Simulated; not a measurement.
PbS:
```
CELL_PARAMETERS angstrom
      0.00000     3.00435     3.00435
      3.00435     0.00000     3.00435
      3.00435     3.00435     0.00000
ATOMIC_POSITIONS crystal
  Pb 0.00000 0.00000 0.00000
  S  0.50000 0.50000 0.50000
```

Relaxed with PBE.

Problem. Give charges and volumes of the independent atoms from Bader basins, the unnamed program at the PBE level (PAW).

Solution. 

```
atom  Bader charge (e)  Bader volume (Å³)
----  ----------------  -----------------
Pb1              +1.00               25.5
S2               -1.00               28.8
```

Space group Fm-3m (rock salt). The PBE relaxation kept the symmetry of its start; of distortions, only those at the zone centre were tested. Scalar-relativistic: spin–orbit coupling is off unless named, which matters more the heavier the elements.

Potentials: the later of the program's two PAW sets.
